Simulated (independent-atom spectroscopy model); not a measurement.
Simulated for a thin foil from relativistic binary-encounter-Bethe cross sections with tabulated yields, Coster-Kronig feeding and branching; no absorption or detector response. Only a fixed set of main lines is modelled (Kα, Kβ; from Sc Lℓ, Lη, Lα, Lβ1-4,6,15, Lγ1-3; from Gd Mα and Mβ, which are rough), and Siegbahn partners within 80 eV are merged at their weighted mean. Lines under 0.5 % are left out. Conditions: 100 keV beam, spectrum up to 10 keV.

Problem. Every element of the compound shows at least one peak. Which elements are present, and in what ratio?

```tsv
energy (keV)	relative intensity
1.348	36.2
1.388	12.8
2.503	3.7
2.660	1.1
2.838	100.0
2.990	37.1
3.062	8.6
3.087	0.69
3.172	8.1
3.329	3.1
3.553	1.5
5.943	1.2
6.716	28.2
7.471	2.3
7.526	12.3
7.653	3.2
7.910	4.8
8.757	2.2
9.072	1.4
```

In this model the signal per atom, relative to the largest, is 1.00 for the peak at 1.348, 0.921 for the peak at 2.838.

Solution. HoPd₃. Assignments: 1.348 Ho Mα1,2, 1.388 Ho Mβ, 2.503 Pd Lℓ, 2.660 Pd Lη, 2.838 Pd Lα1,2, 2.990 Pd Lβ1, 3.062 Pd Lβ3,4, 3.087 Pd Lβ6, 3.172 Pd Lβ2,15, 3.329 Pd Lγ1, 3.553 Pd Lγ2,3, 5.943 Ho Lℓ, 6.716 Ho Lα1,2, 7.471 Ho Lβ4, 7.526 Ho Lβ1, 7.653 Ho Lβ3, 7.910 Ho Lβ2,15, 8.757 Ho Lγ1, 9.072 Ho Lγ2,3. Intensity over signal per atom gives Ho 36.2/1.00 ≈ 36, Pd 100.0/0.921 ≈ 110, in the ratio 1 : 3.
